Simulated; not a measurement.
# AcTe in the zincblende structure

Level of theory: DFT, PBE, scalar-relativistic, no spin polarisation; plane waves to 600 eV with PAW datasets, 8×8×8 k-mesh, Gaussian smearing of 0.05 eV. The datasets are the program's generated set soft_2.

```xyz
2
Lattice="0.0000 3.7374 3.7374 3.7374 0.0000 3.7374 3.7374 3.7374 0.0000" Properties=species:S:1:pos:R:3 pbc="T T T"
Ac    0.0000    0.0000    0.0000
Te    1.8687    1.8687    1.8687
```

The cell came from substitution into a structure type; whether the compound takes it is for experiment to say.

The cell is relaxed to zero pressure at this level.

The cell has space group F-43m (read at 0.01 Å). In it the stress is -0.01, -0.01, -0.01, 0.00, 0.00, 0.00 GPa and the largest force component 0.000 eV/Å. Each change below starts from this cell, without further relaxation. Stress is in GPa, positive in compression, in the order xx, yy, zz, yz, xz, xy; energies are counted from the cell above and are free energies with the smearing's entropy, which match forces and stress in a metal.

Question: What happens when atom 2 (Te) is moved by 0.20 Å along z?

Answer: The energy changes by 83.5 meV per cell, and the force on it along the shift is -0.827 eV/Å (−F/u = 4.14 eV/Å²). Stress: 0.53, 0.53, 0.09, 0.00, 0.00, -2.48.
| atom | Fx (eV/Å) | Fy | Fz |
| --- | --- | --- | --- |
| Ac1 | 0.000 | 0.000 | 0.827 |
| Te2 | 0.000 | 0.000 | -0.827 |
In a harmonic crystal the energy would rise by −½F·u = ½ × 4.14 × 0.20² eV = 82.7 meV, which matches.

Question: What happens when atom 2 (Te) is moved by 0.05 Å along x?

Answer: The energy changes by 5.1 meV per cell, and the force on it along the shift is -0.205 eV/Å (−F/u = 4.10 eV/Å²). Stress: 0.00, 0.02, 0.02, -0.60, 0.00, 0.00.
```
atom  Fx (eV/Å)     Fy     Fz
 Ac1      0.205  0.000  0.000
 Te2     -0.205  0.000  0.000
```
In a harmonic crystal the energy would rise by −½F·u = ½ × 4.10 × 0.05² eV = 5.1 meV, which matches.

Question: What stress follows from an engineering strain of 1 % in xy, atoms carried along?

Answer: -0.01, -0.01, -0.01, 0.00, 0.00, -0.24 GPa; the energy changes by 0.8 meV per cell.
| atom | Fx (eV/Å) | Fy | Fz |
| --- | --- | --- | --- |
| Ac1 | 0.000 | 0.000 | 0.078 |
| Te2 | 0.000 | 0.000 | -0.078 |
The change of the stress over the strain gives a clamped-atom stiffness of about 24 GPa for this component.

Question: A single strain component, atoms carried along, gave the stress -0.01, -0.01, -0.01, 0.00, 0.00, 0.24. Which component, and about how large?

Answer: An engineering strain of -1 % in xy; the energy changes by 0.8 meV per cell.

Question: All atoms and the cell are disturbed at random:
```xyz
2
Lattice="-0.0123 3.6353 3.6398 3.7053 -0.0541 3.6816 3.7419 3.7137 -0.0907" Properties=species:S:1:pos:R:3 pbc="T T T"
Ac   -0.0163   -0.0227    0.0050
Te    1.8751    1.8464    1.8027
```
Give the energy change, the stress and the forces.

Answer: 8.2 meV per cell; stress 0.63, 0.67, 0.67, 0.49, -0.27, -0.05 GPa.
| atom | Fx (eV/Å) | Fy | Fz |
| --- | --- | --- | --- |
| Ac1 | -0.159 | 0.088 | 0.016 |
| Te2 | 0.160 | -0.088 | -0.016 |

Question: All atoms and the cell are disturbed at random:
```
CELL_PARAMETERS angstrom
0.00419 3.83058 3.81056
3.74042 -0.00439 3.81915
3.68228 3.78103 0.05374
ATOMIC_POSITIONS crystal
Ac 0.01567 0.96156 0.01178
Te 0.23433 0.28844 0.23822
```
Give the energy change, the stress and the forces.

Answer: 275.1 meV per cell; stress 0.57, 0.37, 0.54, -3.07, 2.65, -2.41 GPa.
```
atom  Fx (eV/Å)      Fy      Fz
 Ac1      1.185  -1.086   1.030
 Te2     -1.185   1.086  -1.030
```

Scalar-relativistic only: spin–orbit splittings of the heavy atoms' levels are missing. The cell is a metal with an odd number of electrons, and spin polarisation wasn't tried.

Run times: 7 timed runs behind this (PBE single point; inputs of 2 atoms) took 23 to 66 s of wall time each (median 30 s), on 2 threads of Arm Neoverse V1. Launch command: `dft run input.yaml --threads 2 --pin off --max-ram 3072MiB --backend cpu --events-out ev --progress --plain --runs-dir out`. The hosts were shared with other jobs. The program was a development build.
